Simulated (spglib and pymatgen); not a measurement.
This cell was written in a non-standard basis with a shifted origin.

```cif
data_Be2Te2
_chemical_formula_sum 'Be2 Te2'
_space_group_name_H-M_alt 'P 1'
_space_group_IT_number 1
_cell_length_a 5.66292
_cell_length_b 5.66292
_cell_length_c 6.93563
_cell_angle_alpha 35.264
_cell_angle_beta 65.905
_cell_angle_gamma 90.000
loop_
_space_group_symop_operation_xyz
  'x, y, z'
loop_
_atom_site_label
_atom_site_type_symbol
_atom_site_fract_x
_atom_site_fract_y
_atom_site_fract_z
_atom_site_occupancy
Be1 Be 0.30644 0.09545 0.02332 1
Be2 Be 0.80644 0.59545 0.02332 1
Te1 Te 0.80644 0.34545 0.52332 1
Te2 Te 0.30644 0.84545 0.52332 1
```

Q: Find the space group, the conventional cell and the occupied Wyckoff positions.

A: Cubic, point group -43m, Pearson symbol cF8, zinc blende structure; the primitive cell holds 2 atoms. Sites, in one of the equivalent choices of origin:

Space group F-43m (No. 216); a = b = c = 5.663 Å, α = β = γ = 90.00°

```csv
atom,site,symmetry,x,y,z
Be,4a,-43m,0.0000,0.0000,0.0000
Te,4d,-43m,0.7500,0.7500,0.7500
```

The structure is the DFT-relaxed one (GGA, GGA+U or r2SCAN) of Materials Project entry mp-252. Analysis: spglib and pymatgen, 0.01 Å.
